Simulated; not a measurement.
Here is the system:

BeTe:
```cif
data_Be2Te2
_chemical_formula_sum 'Be2 Te2'
_space_group_name_H-M_alt 'P63mc'
_space_group_IT_number 186
_space_group_name_Hall 'P 6c -2c'
_cell_length_a 3.98522
_cell_length_b 3.98522
_cell_length_c 6.58349
_cell_angle_alpha 90.000
_cell_angle_beta 90.000
_cell_angle_gamma 120.000
loop_
_atom_site_label
_atom_site_type_symbol
_atom_site_symmetry_multiplicity
_atom_site_Wyckoff_symbol
_atom_site_fract_x
_atom_site_fract_y
_atom_site_fract_z
_atom_site_occupancy
Be1 Be 2 b 0.33333 0.66667 0.00079 1
Te1 Te 2 b 0.33333 0.66667 0.37421 1
```

This is the r²SCAN-relaxed structure.

All from DFT-r²SCAN with PAW potentials, unless another level is named. Predict the Bader charges.

Be +1.55, Te -1.55 e.

Space group P6_3mc (wurtzite). The first step of the workflow began from a Materials Project structure, measured or hypothetical; the Crystallography Open Database copy checked does not list it. COD files the formula under space group No. 216, so this cell is another polymorph or a model. Its standing as an ambient phase is unchecked. The r²SCAN relaxation kept the symmetry of its start; its stability against distortions is not shown here. Spin–orbit coupling is left out wherever it is not named.

Potentials: the later of the program's two PAW sets.
